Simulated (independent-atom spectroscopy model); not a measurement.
Simulated: refractive index n = 1 − δ + i β from Henke atomic scattering factors, independent atoms; the tables cover 30 eV to 30 keV.

The intended calculation: CeO₂, density 7.22 g/cm³, photon energy 5414.7 eV.

Q: The run returned δ = 3.845e-06 and β = 2.508e-07. What was wrong with the input?

A: The density was typed ten times too small, and δ and β scale with it. The sound input gives δ = 3.845e-05 and β = 2.508e-06. The typed input was:

```yaml
formula: CeO2
density: 0.722   # g/cm3
photon_energy: 5414.7   # eV
```
